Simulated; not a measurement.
In PBEsol (plane waves, PAW), GaN in the rock salt structure (Fm-3m) relaxes to a = 4.219 Å. N has 6 nearest neighbours from 2.11 Å (octahedral); Ga has 6 nearest neighbours from 2.11 Å (octahedral). Against the elements it lies at -0.15 eV/atom, with no fitted shifts.

The Kohn–Sham gap is 0.54 eV (indirect). The valence maximum lies on the K–Γ line, 53 % of the way from K and the conduction minimum at X (3 equivalent valleys). The screened hybrid HSE06 puts the gap at 1.89 eV. The electron mass is 0.18, 0.18, 0.47 mₑ (principal values). The hole mass is 0.28, 1.1, 4.3 mₑ (principal values).

The bulk modulus is 232 GPa. The relaxed-ion elastic constants in GPa are C11 = 359, C12 = 169, C44 = 216. The elastic constants imply a Debye temperature near 716 K. Perturbation theory gives ε∞ = 8.22. Letting the ions move raises it to ε0 = 55.4. Born charges are N -3.58, Ga +3.58 e. The phonon dispersion is stable (no imaginary branch). Without the LO–TO term the highest mode at Γ lies at 247 cm⁻¹.

This is a known high-pressure phase of the composition, computed here at zero pressure and temperature. The cell was relaxed with PBEsol under the symmetry of its start. The references are the lowest solids computed at this level, not always the standard phases (solids in place of the gases). Spin–orbit coupling is left out wherever it is not named.

Potentials: the later of the program's two PAW sets.
